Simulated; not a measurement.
Harmonic vibrational thermodynamics of OsC (zinc blende, F-43m) at fixed volume, PBEsol in a plane-wave PAW code. The rows extrapolate the 0 K crystal and know nothing of melting or changes of phase.

```tsv
T (K)	F_vib (meV/atom)	S (J/K per mol of atoms)	C_V (J/K per mol of atoms)
50	66.4	…	…
100	…	9.7	…
200	48.2	18.0	14.8
300	25.9	24.8	18.5
400	-2.8	30.5	20.8
600	-75.6	39.3	22.9
800	…	46.0	…
1000	-265.5	51.4	24.1
```

**Question.** Complete the blanks.

**Answer.** 
- 100, F_vib (meV/atom): 62.8
- 100, C_V (J/K per mol of atoms): 9.9
- 800, F_vib (meV/atom): -164.4
- 800, C_V (J/K per mol of atoms): 23.7
- 50, C_V (J/K per mol of atoms): 6.2
- 50, S (J/K per mol of atoms): 4.1

The start of the workflow was typed in or built on a structure type; neither database checked (COD, Materials Project) lists it. Its standing as an ambient phase is unchecked. Symmetry was held in the PBEsol relaxation. At this level the phase is mechanically unstable. The run is not spin-polarised. Its formation energy is positive at this level, so the cell may be metastable or incomplete. Scalar-relativistic: spin–orbit coupling is off unless named, which matters more the heavier the elements.

Potentials: the earlier of the program's two PAW sets. The files were generated under PBE; for other functionals the program regenerates the frozen cores, and for LDA and PBEsol the local potential too.
